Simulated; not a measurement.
ScSiCN:
```cif
data_CNScSi
_chemical_formula_sum 'Sc1 Si1 C1 N1'
_space_group_name_H-M_alt 'P3m1'
_space_group_IT_number 156
_space_group_name_Hall 'P 3 -2"'
_cell_length_a 3.29423
_cell_length_b 3.29423
_cell_length_c 5.16346
_cell_angle_alpha 90.000
_cell_angle_beta 90.000
_cell_angle_gamma 120.000
loop_
_atom_site_label
_atom_site_type_symbol
_atom_site_symmetry_multiplicity
_atom_site_Wyckoff_symbol
_atom_site_fract_x
_atom_site_fract_y
_atom_site_fract_z
_atom_site_occupancy
Sc1 Sc 1 b 0.33333 0.66667 0.52473 1
Si1 Si 1 c 0.66667 0.33333 0.99492 1
C1 C 1 b 0.33333 0.66667 0.08175 1
N1 N 1 c 0.66667 0.33333 0.64859 1
```

Relaxed with PBEsol. 

Task: HSE06 on this cell (PAW) gives a gap of 3.03 eV. What does PBEsol give?

Result: 1.87 eV.

Cost on shared cores: the PBEsol run (SCF on a 10×10×6 mesh, then bands and DOS) around 30 core-seconds (rough), the HSE06 run (SCF on 7×7×4, then a few points) very roughly 60 core-seconds; the tasks are unlike.

The start of the workflow was typed in or built on a structure type; neither database checked (COD, Materials Project) lists it. Its standing as an ambient phase is unchecked. The PBEsol relaxation kept the symmetry of its start; its stability against distortions is not shown here. The run is not spin-polarised. The volume moved by -18 % from the start of the relaxation.

Potentials: the earlier of the program's two PAW sets. The files were generated under PBE; for other functionals the program regenerates the frozen cores, and for LDA and PBEsol the local potential too.

The program is a plane-wave DFT code.
